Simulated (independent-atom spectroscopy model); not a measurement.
**X-ray fluorescence of SmIn₂Cu₉**

Material: SmIn₂Cu₉, density 8.781 g/cm³ (from a DFT-relaxed cell). Calculated with the Sherman equation for a thick sample under monochromatic light: primary fluorescence only, ideal detector. Only a fixed set of main lines is modelled (Kα, Kβ; from Sc Lℓ, Lη, Lα, Lβ1-4,6,15, Lγ1-3; from Gd Mα and Mβ, which are rough), and Siegbahn partners within 80 eV are merged at their weighted mean. Lines under 1 keV or 0.3 % are left out.

Input settings:

```yaml
task: "xrf"
elements: ["Sm", "In", "Cu"]
counts: [1, 2, 9]
density: 8.781   # g/cm^3
photon_energy: 40.0   # keV
incidence_angle: 90   # deg
take_off_angle: 30   # deg
```

Conditions: 40 keV photons, incidence 90°, take-off 30° from the surface.

```tsv
energy (keV)	assignment	relative intensity	depth (μm)
3.286	In Lα1,2	0.32	0.92
8.041	Cu Kα1,2	8.1	3.5
8.905	Cu Kβ1,3	1.4	4.6
24.002	In Kα2	52.3	24
24.210	In Kα1	100.0	25
27.263	In Kβ1,3	36.1	32
27.863	In Kβ2	6.9	34
```

The depth is the 1/e sampling depth of each line in this geometry.

**Question.** How do the shares of the listed intensity compare with the atomic fractions?

**Answer.** In: 95.3 % of the intensity, 16.7 % of the atoms; Cu: 4.7 % of the intensity, 75.0 % of the atoms. Excitation, fluorescence yield and absorption in the matrix differ from line to line. No peak is listed for Sm (not excited, outside the range or under the cut).
